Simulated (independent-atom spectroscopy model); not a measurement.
## Photoelectron survey of Dy₂MgS₄

Material: Dy₂MgS₄, density 4.604 g/cm³ (from a DFT-relaxed cell). Simulated survey. Each area is atoms × Dirac-Hartree-Slater cross section × dipole angular factor (unpolarised light) × TPP-2M mean free path, with flat transmission and tabulated elemental binding energies, so there are no chemical shifts. The TPP-2M gap parameter is set to 0, which shortens the paths if the solid is an insulator. At this photon energy non-dipole terms are ignored and TPP-2M is extrapolated. Listed are full shells bound by more than 14 eV, with kinetic energy above 150 eV and area above 1 % of the strongest (a doublet is listed only if both partners pass the cuts on binding and kinetic energy, and then whole if its stronger partner passes 1 %); Auger lines and the 2s levels of N, O and F are left out, and shallow levels are bands in real solids.

Input settings:

```yaml
task: "xps"
elements: ["Dy", "Mg", "S"]
counts: [2, 1, 4]
density: 4.604   # g/cm^3
photon_energy: 2984.3   # eV
source_analyser_angle: 90   # deg
valence_electrons: 44
tpp_gap_parameter: 0.0   # eV
```

Conditions: photon energy 2984.3 eV, 90° between source and analyser.

```
binding energy (eV)  assignment  relative intensity
               26.3       Dy 5p                 5.1
               49.9       Dy 5s                 1.9
               88.6       Mg 2s                 1.1
              153.6       Dy 4d                41.0
              162.5     S 2p3/2                 4.0
              163.6     S 2p1/2                 2.0
              230.9        S 2s                12.4
              293.2    Dy 4p3/2                23.5
              333.5    Dy 4p1/2                11.9
              414.2       Dy 4s                10.1
             1292.0    Dy 3d5/2               100.0
             1303.0       Mg 1s                13.4
             1333.0    Dy 3d3/2                70.4
             1676.0    Dy 3p3/2                57.4
             1842.0    Dy 3p1/2                24.6
             2047.0       Dy 3s                16.1
             2472.0        S 1s                57.3
```
